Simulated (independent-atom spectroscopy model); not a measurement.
## CeMnNi₄: electron backscattering and penetration

Material: CeMnNi₄, density 8.563 g/cm³ (from a DFT-relaxed cell). Monte Carlo simulation with 6000 electron tracks, free-atom Dirac elastic cross sections and the Joy-Luo stopping power; no straggling, secondaries or channelling.

Input settings:

```yaml
task: "sem"
elements: ["Ce", "Mn", "Ni"]
counts: [1, 1, 4]
density: 8.563   # g/cm^3
beam_energy: [3, 7, 20]   # keV
tilt: 60   # deg
```

Beam tilt 60° from the normal.

| beam (keV) | backscatter coefficient | mean exit energy / beam energy | depth holding 99 % of tracks (nm) | median deposition depth (nm) | radius holding 90 % of exits (nm) |
| --- | --- | --- | --- | --- | --- |
| 3 | 0.51 | 0.75 | 47 | 12 | 30 |
| 7 | 0.52 | 0.78 | 170 | 44 | 100 |
| 20 | 0.54 | 0.79 | 950 | 250 | 590 |

Run: 0.74 s of CPU time on 1 thread of Intel(R) Xeon(R) Processor @ 2.60GHz (shared host), peak memory 0.87 GiB.
